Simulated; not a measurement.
From formation energies to a reaction energy: Al3B2N5

Level of theory: DFT PBE, scalar-relativistic, plane waves, PAW. Settings: cutoff 420 eV, Γ-centred meshes spaced at most about 0.3 Å⁻¹ (2π included), Gaussian smearing. No spin polarisation.

Formation energies are uncorrected and refer to the elements' standard structures at the same level (N₂ as a molecule).

These are static total energies at zero pressure. Weakly bound directions are ill-defined at this level, which has no dispersion term (BN P6_3/mmc).

A trial structure of Al3B2N5 (reached from: B/Al ordered on a cell of BN; relaxed: space group Cm (No. 8), a = 18.143 Å, b = 2.758 Å, c = 5.029 Å, β = 99.3°) has a formation energy of -0.895 eV/atom. At its composition the lowest mixture among the elements and 6 reference phases computed alike (others may be missing) consists of these:

```
        phase             source  ΔE_f (eV/atom)
 AlN (P6_3mc)                COD          -1.368
BN (P6_3/mmc)  Materials Project          -1.252
```

Question: Write the balanced decomposition and find its energy per atom, per formula unit and per mole of formula units.

Answer: Balancing Al, B and N gives Al3B2N5 → 3 AlN + 2 BN. The left side holds 10 atoms, and the products take 6/10 (AlN) and 4/10 (BN) of them. The mixture therefore lies at 6/10 × (-1.368) + 4/10 × (-1.252) = -1.322 eV/atom. The reaction energy is -1.322 − (-0.895) = -0.427 eV/atom. Times 10 atoms that is -4.270 eV per Al3B2N5, and times 96.485 it is -412 kJ per mole of Al3B2N5. Decomposition is downhill, so the trial structure is unstable against this mixture.
